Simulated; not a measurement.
Input file for the program:

Input:
```yaml
crystal:
  lattice:
    - [5.43, 0.0, 0.0]
    - [0.0, 5.43, 0.0]
    - [0.0, 0.0, 5.43]
  atoms:
    - { symbol: Si, position: [0.25, 0.25, 0.25] }
    - { symbol: Si, position: [0.0, 0.5, 0.5] }
    - { symbol: Si, position: [0.25, 0.75, 0.75] }
    - { symbol: Si, position: [0.5, 0.0, 0.5] }
    - { symbol: Si, position: [0.75, 0.25, 0.75] }
    - { symbol: Si, position: [0.5, 0.5, 0.0] }
    - { symbol: Si, position: [0.75, 0.75, 0.25] }
kpoints:
  mp_grid: { grid: [5, 5, 5] }
basis: { xc_grid: 2 }
hamiltonian:
  xc: pbe
  pseudopotentials: { kind: paw }
scf:
  occupations: { method: gaussian, width: 0.05 }
relax:
  f_tol: 0.02
  max_steps: 150
  cell: {}
output: { eigenvalues: true }
```

Output (shortened):

```
Pseudopotential: Si, paw, valence charge 4
Functional definition: PBE
Crystal: 7 atoms, lattice volume = 160.103 Å³
Basis set: ecut = 420 eV, 3119 PW (Γ), exchange–correlation on 80×80×80 points (8 copies of the dense FFT grid, shifted against one another)
Bands: 21, of which v1, the nominal top of the filled ones, is band 14 counted from 1 (13 counted from 0)
Symmetry: 24 space group operations
Space group: P-43m (ITA 215), of the structure as read, at distance tolerance 5.4e-5 Å
k-points: 10 of 125 (time reversal used)
SCF iter   1: F=—  HF=-4447.690647 eV  |F-HF|=—  |Δ(HF+E_count)|=         —  Δρ=2.09e-3  dr2=1.10e-2  ethr=1.77e-3  ⟨swp⟩=6.9  Hψ=1267  notcnv=0  defer=1
preconditioner: auto → Resta (q_TF=auto, 2.040 Å⁻¹)
SCF iter   2: F=—  HF=-4447.690740 eV  |F-HF|=—  |Δ(HF+E_count)|=   9.27e-5  Δρ=1.01e-3  dr2=2.50e-3  ethr=3.91e-5  ⟨swp⟩=2.3  Hψ=423  notcnv=0  defer=2
SCF iter   3: F=—  HF=-4447.690748 eV  |F-HF|=—  |Δ(HF+E_count)|=   8.62e-6  Δρ=2.25e-4  dr2=1.31e-4  ethr=8.94e-6  ⟨swp⟩=2.6  Hψ=332  notcnv=0  defer=2
SCF iter   4: F=—  HF=-4447.690773 eV  |F-HF|=—  |Δ(HF+E_count)|=   2.48e-5  Δρ=5.56e-5  dr2=7.75e-6  ethr=4.68e-7  ⟨swp⟩=3.0  Hψ=327  notcnv=0  defer=2
SCF iter   5: F=—  HF=-4447.690832 eV  |F-HF|=—  |Δ(HF+E_count)|=   5.88e-5  Δρ=1.36e-5  dr2=4.78e-7  ethr=2.77e-8  ⟨swp⟩=2.7  Hψ=314  notcnv=0  defer=2
SCF iter   6: F=-4447.690832 eV  HF=-4447.690832 eV  |F-HF|=4.94e-10  |Δ(HF+E_count)|=   2.74e-7  Δρ=2.42e-6  dr2=1.42e-8  ethr=3.57e-10  ⟨swp⟩=9.5  Hψ=1058  notcnv=0
SCF 1 converged in 6 iterations: F = -4447.690832 eV  dr2 = 1.42e-8
relax step   1: F+E_penalty+E_count = -4447.69083209 eV  Δ(F+E_penalty+E_count) = +0.000e0 eV  max|allowed force component| = 1.601e-1 eV/Å  Δτ_max = 0.0000 Å  P = -1.719 GPa  Ω = 160.103 Å³  (6 SCF iters, dr2 threshold 1.00e-7 eV, accepted)
Crystal: 7 atoms, lattice volume = 149.027 Å³
Basis set: ecut = 420 eV, 2945 PW (Γ), exchange–correlation on 80×80×80 points (8 copies of the dense FFT grid, shifted against one another)
iter 1 solved again at ethr=2.04e-4 eV; its pass at ethr=3.10e-3 eV (dr2=5.72e-2 eV) is discarded
SCF iter   1: F=—  HF=-4447.837386 eV  |F-HF|=—  |Δ(HF+E_count)|=         —  Δρ=5.71e-3  dr2=5.91e-2  ethr=2.04e-4  ⟨swp⟩=1.4  Hψ=1443  notcnv=0
preconditioner: auto → Resta (q_TF=auto, 2.065 Å⁻¹)
SCF iter   2: F=—  HF=-4447.828233 eV  |F-HF|=—  |Δ(HF+E_count)|=   9.15e-3  Δρ=3.21e-3  dr2=1.78e-2  ethr=2.04e-4  ⟨swp⟩=1.0  Hψ=210  notcnv=0
SCF iter   3: F=—  HF=-4447.825141 eV  |F-HF|=—  |Δ(HF+E_count)|=   3.09e-3  Δρ=2.85e-4  dr2=8.06e-5  ethr=6.35e-5  ⟨swp⟩=2.8  Hψ=339  notcnv=0
SCF iter   4: F=—  HF=-4447.825241 eV  |F-HF|=—  |Δ(HF+E_count)|=   1.00e-4  Δρ=7.40e-5  dr2=7.18e-6  ethr=2.88e-7  ⟨swp⟩=2.4  Hψ=334  notcnv=0
SCF iter   5: F=-4447.825248 eV  HF=-4447.825248 eV  |F-HF|=7.45e-8  |Δ(HF+E_count)|=   7.12e-6  Δρ=9.75e-6  dr2=2.24e-7  ethr=2.50e-9  ⟨swp⟩=7.8  Hψ=1159  notcnv=0
SCF 2 converged in 5 iterations: F = -4447.825248 eV  dr2 = 2.24e-7
relax step   2: F+E_penalty+E_count = -4447.82524798 eV  Δ(F+E_penalty+E_count) = -1.344e-1 eV  max|allowed force component| = 1.863e-2 eV/Å  Δτ_max = 0.1370 Å  P = -0.388 GPa  Ω = 149.027 Å³  energy of the carried Pulay correction = +1.349e-3 eV  (5 SCF …
Crystal: 7 atoms, lattice volume = 148.323 Å³
iter 1 solved again at ethr=6.62e-7 eV; its pass at ethr=3.10e-3 eV (dr2=1.85e-4 eV) is discarded
SCF iter   1: F=—  HF=-4447.826282 eV  |F-HF|=—  |Δ(HF+E_count)|=         —  Δρ=2.69e-4  dr2=2.06e-4  ethr=6.62e-7  ⟨swp⟩=2.7  Hψ=1269  notcnv=0
preconditioner: auto → Resta (q_TF=auto, 2.066 Å⁻¹)
SCF iter   2: F=—  HF=-4447.826244 eV  |F-HF|=—  |Δ(HF+E_count)|=   3.80e-5  Δρ=1.41e-4  dr2=5.08e-5  ethr=6.62e-7  ⟨swp⟩=1.7  Hψ=253  notcnv=0
SCF iter   3: F=—  HF=-4447.826230 eV  |F-HF|=—  |Δ(HF+E_count)|=   1.35e-5  Δρ=1.94e-5  dr2=8.00e-7  ethr=1.82e-7  ⟨swp⟩=2.7  Hψ=337  notcnv=0
SCF iter   4: F=-4447.826231 eV  HF=-4447.826231 eV  |F-HF|=6.08e-8  |Δ(HF+E_count)|=   4.80e-7  Δρ=6.35e-6  dr2=7.31e-8  ethr=1.35e-9  ⟨swp⟩=5.9  Hψ=954  notcnv=0
SCF 3 converged in 4 iterations: F = -4447.826231 eV  dr2 = 7.31e-8
relax step   3: F+E_penalty+E_count = -4447.82623073 eV  Δ(F+E_penalty+E_count) = -9.828e-4 eV  max|allowed force component| = 5.954e-3 eV/Å  Δτ_max = 0.0022 Å  P = -0.101 GPa  Ω = 148.323 Å³  energy of the carried Pulay correction = +1.439e-3 eV  (4 SCF …
Crystal: 7 atoms, lattice volume = 148.130 Å³
iter 1 solved again at ethr=6.10e-8 eV; its pass at ethr=3.10e-3 eV (dr2=1.71e-5 eV) is discarded
SCF iter   1: F=—  HF=-4447.826312 eV  |F-HF|=—  |Δ(HF+E_count)|=         —  Δρ=8.02e-5  dr2=1.92e-5  ethr=6.10e-8  ⟨swp⟩=2.9  Hψ=1241  notcnv=0
preconditioner: auto → Resta (q_TF=auto, 2.067 Å⁻¹)
SCF iter   2: F=—  HF=-4447.826319 eV  |F-HF|=—  |Δ(HF+E_count)|=   7.07e-6  Δρ=4.14e-5  dr2=4.60e-6  ethr=6.10e-8  ⟨swp⟩=2.0  Hψ=280  notcnv=0
SCF iter   3: F=—  HF=-4447.826318 eV  |F-HF|=—  |Δ(HF+E_count)|=   1.07e-6  Δρ=6.95e-6  dr2=1.14e-7  ethr=1.64e-8  ⟨swp⟩=2.4  Hψ=309  notcnv=0
SCF iter   4: F=-4447.826318 eV  HF=-4447.826318 eV  |F-HF|=5.83e-9  |Δ(HF+E_count)|=   7.17e-8  Δρ=2.10e-6  dr2=8.50e-9  ethr=9.03e-11  ⟨swp⟩=5.3  Hψ=788  notcnv=0
SCF 4 converged in 4 iterations: F = -4447.826318 eV  dr2 = 8.50e-9
relax step   4: F+E_penalty+E_count = -4447.82631758 eV  Δ(F+E_penalty+E_count) = -8.685e-5 eV  max|allowed force component| = 3.711e-4 eV/Å  Δτ_max = 0.0001 Å  P = -0.001 GPa  Ω = 148.130 Å³  energy of the carried Pulay correction = +1.463e-3 eV  (4 SCF …
Crystal: 7 atoms, lattice volume = 148.130 Å³
Basis set: ecut = 420 eV, 2945 PW (Γ), exchange–correlation on 72×72×72 points (8 copies of the dense FFT grid, shifted against one another)
iter 1 solved again at ethr=3.11e-7 eV; its pass at ethr=3.10e-3 eV (dr2=8.72e-5 eV) is discarded
SCF iter   1: F=—  HF=-4447.825491 eV  |F-HF|=—  |Δ(HF+E_count)|=         —  Δρ=3.14e-5  dr2=1.33e-7  ethr=3.11e-7  ⟨swp⟩=3.0  Hψ=1839  notcnv=0
preconditioner: auto → Resta (q_TF=auto, 2.067 Å⁻¹)
SCF iter   2: F=—  HF=-4447.825453 eV  |F-HF|=—  |Δ(HF+E_count)|=   3.77e-5  Δρ=1.65e-5  dr2=3.68e-8  ethr=4.75e-10  ⟨swp⟩=2.0  Hψ=348  notcnv=0
SCF iter   3: F=—  HF=-4447.825454 eV  |F-HF|=—  |Δ(HF+E_count)|=   8.10e-7  Δρ=1.92e-6  dr2=2.92e-9  ethr=1.31e-10  ⟨swp⟩=2.0  Hψ=348  notcnv=0
SCF iter   4: F=—  HF=-4447.825454 eV  |F-HF|=—  |Δ(HF+E_count)|=   7.97e-9  Δρ=5.02e-7  dr2=4.47e-10  ethr=1.04e-11  ⟨swp⟩=2.0  Hψ=337  notcnv=0
SCF iter   5: F=-4447.825454 eV  HF=-4447.825454 eV  |F-HF|=9.09e-12  |Δ(HF+E_count)|=  1.57e-10  Δρ=1.09e-7  dr2=2.90e-11  ethr=1.00e-12  ⟨swp⟩=6.0  Hψ=875  notcnv=0
SCF 5 converged in 5 iterations: F = -4447.825454 eV  dr2 = 2.90e-11
relax step   5: F+E_penalty+E_count = -4447.82545364 eV  Δ(F+E_penalty+E_count) = +8.639e-4 eV  max|allowed force component| = 3.253e-4 eV/Å  Δτ_max = 0.0000 Å  P = -0.015 GPa  Ω = 148.130 Å³  stress off target by 1.48e-2 GPa  SCF on the basis re-selected at …
basis re-selected at this cell: Δ(F+E_penalty+E_count) = +8.639e-4 eV, ΔP = -0.014 GPa vs the last step
the relaxation is at rest under the 24 symmetry operations that the run kept from its start: a minimum is not shown …
SCF converged after 5 iterations
Stability not checked: this state was not tested for a lower state beside it, because too few of the mixer's solves of this state at the end of the SCF gave a …
Free energy (F): -4447.825454 eV
Harris-Foulkes:  -4447.825454 eV  (|F-HF|=9.09e-12)
Internal energy: -4447.820306 eV  (E = F + TS)
E sigma→0 (E₀):  -4447.822880 eV
Entropy (-TS):   -0.005148 eV (-0.735 meV/atom)
Fermi energy:    5.581643 eV
--- Per-component energies (eV) ---
  E_band       = 21.445131
  E_kinetic    = 275.023353
  E_local      = -206.343059  (includes V_loc(G=0)·N_el)
  E_nonlocal   = 182.140014
  E_hartree    = 54.694741
  E_xc         = -383.184835
  E_vxc        = -322.834036  (∫ρ·V_xc dr)
  E_paw        = -3588.014404  (= ΣΔE_a)
  E_vpaw       = -15.930629  (= ΣTr[D̂ρ^β])
  E_aug_tail   = 0.000044  (compensation charges beyond the density's cutoff)
  E_ewald      = -782.136158
  E_smearing   = -0.005148  (= −TS)
  E_closure    =  0.000000  (closes the sum)
  Σ components = -4447.825454   (vs F -4447.825454, Δ=0.00e0)
  [band-id]    e_kinetic+e_local+e_nonlocal+2·e_hartree+e_vxc+e_vpaw+e_augmentation_tail = 21.445168   (vs E_band 21.445131, Δ=3.70e-5)
--- Forces (eV/Å), atoms counted from 1 ---
  atom   1  Si     0.00032535     0.00032535     0.00032535
  atom   2  Si     0.00000000     0.00000000     0.00000000
  atom   3  Si     0.00032535    -0.00032535    -0.00032535
  atom   4  Si     0.00000000     0.00000000     0.00000000
  atom   5  Si    -0.00032535     0.00032535    -0.00032535
  atom   6  Si     0.00000000     0.00000000     0.00000000
  atom   7  Si    -0.00032535    -0.00032535     0.00032535
  max |Σ_I F_I| component: 2.59e-16 eV/Å
--- Stress (GPa, compression-positive) ---
       -0.014818       0.000000       0.000000
        0.000000      -0.014818       0.000000
        0.000000       0.000000      -0.014818
  P = ⅓ Tr σ = -0.0148 GPa (-0.148 kbar)
--- Band table (eV; the first three rows and the last of 10) ---
  k-point 0: bands = ["-6.0775", "-2.1107", "-2.1107", "-1.7840", "-1.7840", "-1.7840", "1.7995", "2.8269", "2.8269", "2.8269", "4.2603", "4.2603", "4.2603", "6.5662", "6.5662", "6.7808", "6.7808", "6.7808", "7.5280", "7.5280", "7.5280"]
  k-point 1: bands = ["-5.9030", "-3.2836", "-2.0452", "-1.7280", "-1.7280", "-0.6471", "2.1563", "2.3756", "2.6521", "2.6521", "3.6193", "4.0601", "4.0601", "6.3683", "6.6039", "6.6039", "6.7997", "7.4763", "7.5573", "8.0126", "8.0126"]
  k-point 2: bands = ["-5.4144", "-4.3861", "-1.9276", "-1.6292", "-1.6292", "0.2651", "1.8063", "2.2908", "2.2908", "2.4681", "3.4958", "4.0891", "4.0891", "4.9415", "5.8942", "5.8942", "7.2363", "7.8428", "9.0332", "9.4592", "9.8952"]
  k-point 9: bands = ["-4.2777", "-3.8524", "-3.8524", "-2.3557", "-0.8897", "-0.8897", "-0.4540", "1.5586", "3.9633", "3.9633", "4.3301", "4.8055", "4.8055", "6.2440", "6.9130", "6.9130", "8.1585", "8.5130", "8.5130", "9.4063", "9.4063"]
--- Relaxed structure (4 steps of the walk, 4 accepted, 1 SCFs on fresh bases) ---
  F+E_penalty+E_count = -4447.82545364 eV   max|allowed force component| = 3.253e-4 eV/Å   (the final SCF, on the basis selected at the relaxed cell)
  cell:  # Å, volume = 148.1299 Å³
    - [5.291119463101614, 0.0, 0.0]
    - [0.0, 5.291119463101614, 0.0]
    - [0.0, 0.0, 5.291119463101614]
  atoms:
    - { symbol: Si, position: [0.2352066214449304, 0.2352066214449304, 0.2352066214449304] }
    - { symbol: Si, position: [-7.412708223485165e-19, 0.49999999999999994, 0.49999999999999994] }
    - { symbol: Si, position: [0.2352066214449304, 0.7647933785550697, 0.7647933785550697] }
    - { symbol: Si, position: [0.49999999999999994, -7.359225480169957e-19, 0.49999999999999994] }
    - { symbol: Si, position: [0.7647933785550697, 0.2352066214449304, 0.7647933785550697] }
    - { symbol: Si, position: [0.49999999999999994, 0.49999999999999994, 0.0] }
    - { symbol: Si, position: [0.7647933785550697, 0.7647933785550697, 0.2352066214449304] }
```

Cost: roughly 18 core-seconds on shared cores.

The start of the workflow was typed in or built on a structure type; neither database checked (COD, Materials Project) lists it. It is the cubic eight-atom cell of diamond-structure silicon (space group No. 227) with the atom at the origin taken out: a dense periodic array of vacancies, not a phase of silicon or an isolated vacancy. The run was not spin-polarised. The cell was relaxed with PBE under the symmetry of its start; whether a distortion lowers the energy is not shown.

Potentials: the later of the program's two PAW sets.

The program is a plane-wave DFT code.
